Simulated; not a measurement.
# How settings move the results for ScHg

```yaml
crystal:
  lattice:
    - [3.48000, 0.00000, 0.00000]
    - [0.00000, 3.48000, 0.00000]
    - [0.00000, 0.00000, 3.48000]
  atoms:
    - { symbol: Sc, position: [0.50000, 0.50000, 0.50000] }
    - { symbol: Hg, position: [0.00000, 0.00000, 0.00000] }
```

Atom numbers follow the list: Sc1, Hg2.

The cell is COD entry 1522352, as deposited and not checked against the literature; nothing was relaxed.

Spin polarisation is left out, and whether a magnetic state lies lower isn't shown here.

Spin–orbit coupling is left out, though it moves levels of the heavy atoms by tenths of an eV or more.

The calculation used DFT, PBE, PAW with the program's default frozen-core files, scalar-relativistic.

Settings: a Γ-centred 11×11×11 k mesh, Fermi–Dirac smearing of 0.08 eV, cutoff 420 eV, no spin polarisation. One setting is then changed at a time.

```json
{"k mesh": "11×11×11 (base)", "free energy less the base's (meV/atom)": "0.0", "P (GPa)": "3.22"}
{"k mesh": "3×3×3", "free energy less the base's (meV/atom)": "95.0", "P (GPa)": "3.69"}
{"k mesh": "6×6×6", "free energy less the base's (meV/atom)": "-13.3", "P (GPa)": "?"}
{"k mesh": "8×8×8", "free energy less the base's (meV/atom)": "?", "P (GPa)": "3.25"}
{"k mesh": "15×15×15", "free energy less the base's (meV/atom)": "0.1", "P (GPa)": "3.20"}
```

(1) What belongs in the row "6×6×6", column "P (GPa)"?

(2) What belongs in the row "8×8×8", column "free energy less the base's (meV/atom)"?

Answers

(1) 3.03.

(2) 0.8.

Timing: 5 timed runs behind this (inputs of 2 atoms) took 4.1 to 13 s of wall time each (median 5.7 s), on one thread (processor not recorded). The program was a development build.
